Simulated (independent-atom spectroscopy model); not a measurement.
# Photoelectron survey of YRu₂

Material: YRu₂, density 9.118 g/cm³ (from a DFT-relaxed cell). Peak areas are calculated for a homogeneous solid (computed cross sections, dipole angular factors, TPP-2M paths, tabulated binding energies of the elements, no chemical shifts). The TPP-2M gap parameter is set to 0, which shortens the paths if the solid is an insulator. At this photon energy non-dipole terms are ignored and TPP-2M is extrapolated. Listed are full shells bound by more than 14 eV, with kinetic energy above 150 eV and area above 1 % of the strongest (a doublet is listed only if both partners pass the cuts on binding and kinetic energy, and then whole if its stronger partner passes 1 %); Auger lines and the 2s levels of N, O and F are left out, and shallow levels are bands in real solids.

Conditions: photon energy 9251.7 eV, 54.7° between source and analyser.

| binding energy (eV) | assignment | relative intensity |
| --- | --- | --- |
| 43.2 | Ru 4p3/2 | 3.2 |
| 43.8 | Y 4s | 1.1 |
| 46.3 | Ru 4p1/2 | 1.8 |
| 75.0 | Ru 4s | 3.8 |
| 280.0 | Ru 3d5/2 | 3.2 |
| 284.2 | Ru 3d3/2 | 2.3 |
| 298.8 | Y 3p3/2 | 5.6 |
| 310.6 | Y 3p1/2 | 3.2 |
| 392.0 | Y 3s | 7.0 |
| 461.5 | Ru 3p3/2 | 20.1 |
| 483.3 | Ru 3p1/2 | 11.5 |
| 586.1 | Ru 3s | 20.2 |
| 2080.0 | Y 2p3/2 | 31.2 |
| 2156.0 | Y 2p1/2 | 17.5 |
| 2373.0 | Y 2s | 33.0 |
| 2838.0 | Ru 2p3/2 | 100.0 |
| 2967.0 | Ru 2p1/2 | 56.6 |
| 3224.0 | Ru 2s | 80.9 |
